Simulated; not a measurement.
**InTeO$_{2}$: settings compared**

input.yaml:

```yaml
crystal:
  lattice:
    - [3.65684, 0.0, 0.0]
    - [-1.82842, 3.166918, 0.0]
    - [0.0, -2.111275, 6.437958]
  atoms:
    - { symbol: In, position: [0.5, 0.0, 0.5] }
    - { symbol: O, position: [0.1061, 0.2122, 0.3183] }
    - { symbol: O, position: [0.8939, 0.7878, 0.6817] }
    - { symbol: Te, position: [0.0, 0.0, 0.0] }
  symmetry: { tolerance: 0.0003 }
kpoints:
  mp_grid: { grid: [6, 6, 6], shift: [0, 0, 0] }
magnetization:
  spin_polarized: false
scf:
  occupations: { method: fermi_dirac }
hamiltonian:
  pseudopotentials: { kind: paw }
  xc: r2scan
basis:
  ecutwfc: 500
output:
  forces: true
  stress: true
  eigenvalues: true
```

Run with:

```bash
dft run input.yaml --threads 1 --pin off --max-ram 2560MiB --backend cpu --events-out ev --progress --plain --runs-dir out
```

Origin of the cell: a known structure type with other elements, at an estimated volume, so it need not be a known compound.

The smearing width isn't typed, so it takes its default of 0.1 eV.

Output of this run (shortened):

```
SCF iter   1: F=—  HF=-13742.143599 eV  Δρ=7.05e-3  dr2=2.90e-2  dr2_τ=6.95e-2
SCF iter   2: F=—  HF=-13742.191373 eV  Δρ=2.54e-3  dr2=4.32e-3  dr2_τ=1.18e-4
SCF iter   3: F=—  HF=-13742.189807 eV  Δρ=1.23e-3  dr2=9.10e-4  dr2_τ=2.11e-5
SCF iter   4: F=—  HF=-13742.189470 eV  Δρ=3.50e-4  dr2=6.62e-5  dr2_τ=2.33e-6
SCF iter   5: F=—  HF=-13742.189451 eV  Δρ=6.61e-5  dr2=3.01e-6  dr2_τ=1.34e-7
SCF iter   6: F=-13742.189452 eV  HF=-13742.189452 eV  Δρ=1.20e-5  dr2=8.93e-8  dr2_τ=2.89e-8
SCF 1 converged in 6 iterations: F = -13742.189452 eV  dr2 = 8.93e-8
SCF converged after 6 iterations
Free energy (F): -13742.189452 eV
Harris-Foulkes:  -13742.189452 eV  (|F-HF|=3.77e-8)
Internal energy: -13742.144641 eV  (E = F + TS)
E sigma→0 (E₀):  -13742.167046 eV
Entropy (-TS):   -0.044811 eV (-11.203 meV/atom)
Fermi energy:    9.340856 eV
--- Per-component energies (eV) ---
  E_band       = -339.391057
  E_kinetic    = 769.967287
  E_local      = -3028.630234  (includes V_loc(G=0)·N_el)
  E_nonlocal   = 154.166562
  E_hartree    = 1471.566460
  E_xc         = -459.019259
  E_vxc        = -424.630144  (∫ρ·V_xc dr)
  E_paw        = -9192.909929  (= ΣΔE_a)
  E_vpaw       = -780.999371  (= ΣTr[D̂ρ^β])
  E_aug_tail   = 0.001897  (compensation charges beyond the density's cutoff)
  E_vtau       = 27.606764  (kinetic-family band-sum trace: ∫τ·v_τ [+ j·A + Jᵃ·Aᵃ] dr)
  E_ewald      = -3458.473945
  E_core_change = 1.186519  (= ΣΔE_core)
  E_smearing   = -0.044811  (= −TS)
  Σ components = -13742.189452   (vs F -13742.189452, Δ=0.00e0)
--- Forces (eV/Å), atoms counted from 1 ---
  atom   1  In    -0.000000     0.000000     0.000000
  atom   2  O      0.000000     0.000001     2.650191
  atom   3  O      0.000000    -0.000001    -2.650191
  atom   4  Te     0.000000    -0.000000     0.000000
  max |Σ_I F_I| component: 4.44e-16 eV/Å
--- Stress (GPa, compression-positive) ---
      -14.213571       0.000000       0.000000
        0.000000     -14.213571       0.000007
       -0.000000       0.000007      10.136960
  P = ⅓ Tr σ = -6.0967 GPa (-60.967 kbar)
```

The same input was run again with these changes:

1. `basis.ecutrho_ratio` default → 12
2. `basis.ecutrho_ratio` default → 6
3. `scf.occupations.method` fermi_dirac → tetrahedron_uncorrected; `hamiltonian.dispersion` default → d4
4. `magnetization` { spin_polarized: false } → default; `crystal.atoms[0].spin` default → 2.0; `scf.max_iter` default → 50; typed moments: In1 2

```
 run            end  SCF iterations  P (GPa)  max force component (eV/Å)  gap on mesh (eV)  moment (μB)  ΔE(σ→0) (meV/atom)
base      converged               6    -6.10                       2.650                 –            –                   0
   1      converged               6    -6.10                       2.650                 –            –               -0.03
   2      converged               6    -6.10                       2.650                 –            –               -0.02
   3      converged               9    -6.60                       2.628                 –            –                   –
   4  input refused               0        –                           –                 –            –                   –
```

Energies are compared only where functional, datasets, charge and starting cell are the same.

Caveats of the base run: no moments, though an odd count or open d shells may carry them; no spin-orbit coupling, though heavy elements are present; the k mesh is coarse if the cell is a metal.

The base run ran for 4.2 s on 1 thread of Intel(R) Xeon(R) 6975P-C (Granite Rapids), on a shared host, peak memory 0.6 GiB, from the program's own first density.
